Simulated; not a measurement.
A starting guess for TiAl:

```yaml
crystal:
  lattice:
    - [2.85552, 0.00000, 0.00000]
    - [0.00000, 2.85552, 0.00000]
    - [0.00000, 0.00000, 3.74277]
  atoms:
    - { symbol: Al, position: [0.50000, 0.50000, 0.50000] }
    - { symbol: Ti, position: [0.00000, 0.00000, 0.00000] }
```

Question: What pressure does PBE in a plane-wave PAW code find here?

Answer: 7.7 GPa.

Question: Cell and atoms are relaxed under the start's symmetry. What changes?

Answer: The volume grows by 6.4 % and the energy changes by -42 meV/atom; space group P4/mmm. Structure at the end of this relaxation, on a 12×12×9 k-mesh:
```yaml
crystal:
  lattice:
    - [2.82648, 0.00000, 0.00000]
    - [0.00000, 2.82648, 0.00000]
    - [0.00000, 0.00000, 4.06533]
  atoms:
    - { symbol: Al, position: [0.50000, 0.50000, 0.50000] }
    - { symbol: Ti, position: [0.00000, 0.00000, 0.00000] }
```

The PBE relaxation kept the symmetry of its start. No spin polarisation was allowed.

Potentials: the later of the program's two PAW sets.
